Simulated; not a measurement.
CaSnF₆:
```yaml
crystal:
  lattice:
    - [2.62101, 1.51324, 4.95604]
    - [-2.62101, 1.51324, 4.95604]
    - [0.00000, -3.02648, 4.95604]
  atoms:
    - { symbol: Ca, position: [0.00000, 0.00000, 0.00000] }
    - { symbol: Sn, position: [0.50000, 0.50000, 0.50000] }
    - { symbol: F, position: [0.59563, 0.26558, 0.87094] }
    - { symbol: F, position: [0.40437, 0.73442, 0.12906] }
    - { symbol: F, position: [0.26558, 0.87094, 0.59563] }
    - { symbol: F, position: [0.73442, 0.12906, 0.40437] }
    - { symbol: F, position: [0.87094, 0.59563, 0.26558] }
    - { symbol: F, position: [0.12906, 0.40437, 0.73442] }
```

Relaxed with LDA.

Q: Give the optical modes at the zone centre with their infrared activity from DFPT, LDA in a plane-wave PAW code.

A: Transverse frequencies, without the LO–TO term; a row sums one degenerate level.

```
ω (cm⁻¹)  degeneracy  IR ((D/Å)²/amu)     activity  symmetry
--------  ----------  ---------------  -----------  --------
99                 2             0.00  IR-inactive        Eg
128                2             1.80           IR        Eu
145                1             1.30           IR        Au
178                1             0.00  IR-inactive        Ag
182                2             3.84           IR        Eu
199                1             3.51           IR        Au
240                1             0.00  IR-inactive        Ag
259                2             0.00  IR-inactive        Eg
308                2             7.27           IR        Eu
325                1             1.84           IR        Au
486                2             0.00  IR-inactive        Eg
553                2            16.72           IR        Eu
559                1            10.06           IR        Au
602                1             0.00  IR-inactive        Ag
```

Q: How high does the top mode go among those that the LO–TO term moves?

A: 624 cm⁻¹ for q along x, 624 cm⁻¹ for q along y, 641 cm⁻¹ for q along z.

Space group R-3. The workflow started from a Materials Project entry (that database holds measured and hypothetical structures alike); the Crystallography Open Database copy checked does not list it. Whether it is the stable phase at ambient conditions was not checked. The LDA relaxation kept the symmetry of its start; phonons on a q-mesh show no instability. Scalar-relativistic: spin–orbit coupling is off unless named, which matters more the heavier the elements.

Potentials: the later of the program's two PAW sets.
